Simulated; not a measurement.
**TiPbO3 (cubic perovskite), scan of one atom of the cell**

Starting cell, TiPbO₃ (cubic perovskite):

```
CELL_PARAMETERS angstrom
      3.96654     0.00000     0.00000
      0.00000     3.96654     0.00000
      0.00000     0.00000     3.96654
ATOMIC_POSITIONS crystal
  Pb 0.00000 0.00000 0.00000
  Ti 0.50000 0.50000 0.50000
  O  0.00000 0.50000 0.50000
  O  0.50000 0.50000 0.00000
  O  0.50000 0.00000 0.50000
```

Scan: atom 5 (O, nearest neighbour Ti at 1.983 Å; its periodic images, 4.0 Å or more away, move with it) is displaced along Cartesian x, direction (1.000, 0.000, 0.000) in Cartesian axes, by s. The other atoms stay.

Calculation: PBE (plane waves to 420 eV, PAW, scalar-relativistic). k mesh 7×7×7 (Γ-centred), Fermi-Dirac smearing 0.05 eV. The energy includes the smearing's −TS. Stress and pressure are positive under compression. F∥ is the force on the atom along that direction. Spin-orbit coupling is left out, though Pb is heavy. The PAW data are the program's earlier set. This is a high-temperature form of TiPbO3. TiPbO3 is run without spin polarisation. TiPbO3 was relaxed with its symmetry unable to fall. ΔE is measured from the undisplaced structure.

```json
[
 {"s (Å)": "-0.590", "ΔE (meV/cell)": "688", "P (GPa)": "1.35", "F∥ (eV/Å)": "2.637"},
 {"s (Å)": "-0.472", "ΔE (meV/cell)": "419", "P (GPa)": "0.61", "F∥ (eV/Å)": "1.946"},
 {"s (Å)": "-0.354", "ΔE (meV/cell)": "225", "P (GPa)": "0.20", "F∥ (eV/Å)": "1.354"},
 {"s (Å)": "-0.236", "ΔE (meV/cell)": "96", "P (GPa)": "0.03", "F∥ (eV/Å)": "0.843"},
 {"s (Å)": "-0.118", "ΔE (meV/cell)": "23", "P (GPa)": "-0.01", "F∥ (eV/Å)": "0.399"},
 {"s (Å)": "0.000", "ΔE (meV/cell)": "0", "P (GPa)": "0.00", "F∥ (eV/Å)": "0.000"},
 {"s (Å)": "0.118", "ΔE (meV/cell)": "23", "P (GPa)": "-0.01", "F∥ (eV/Å)": "-0.399"},
 {"s (Å)": "0.236", "ΔE (meV/cell)": "96", "P (GPa)": "0.03", "F∥ (eV/Å)": "-0.843"},
 {"s (Å)": "0.354", "ΔE (meV/cell)": "225", "P (GPa)": "0.20", "F∥ (eV/Å)": "-1.354"},
 {"s (Å)": "0.472", "ΔE (meV/cell)": "419", "P (GPa)": "0.61", "F∥ (eV/Å)": "-1.946"},
 {"s (Å)": "0.590", "ΔE (meV/cell)": "688", "P (GPa)": "1.35", "F∥ (eV/Å)": "-2.637"}
]
```

What the scan shows:

```
Item                                                                                                                                                 Result
--------------------------------------------------------  -------------------------------------------------------------------------------------------------
Energy at s = 0.590 Å                                                                                                                          688 meV/cell
Force along the line at s = -0.590 Å                                                                                                              2.64 eV/Å
Symmetry of the curve                                                                                                         even: the same for both signs
Shape of the curve                                                                           a single well with its minimum at or next to zero displacement
Force constant k = d²E/ds² at s = 0 (finite differences)                                                                                         3.31 eV/Å²
Harmonic estimate at the end of the scan                  ½ks² = 577 meV/cell against the computed 688 meV/cell, so the well is stiffer than harmonic there
```

The 11 points together took very roughly 100 core-seconds.

(A displaced cell: forces are minus the slopes of the energy, force constants its curvatures, and phonons follow from these.)
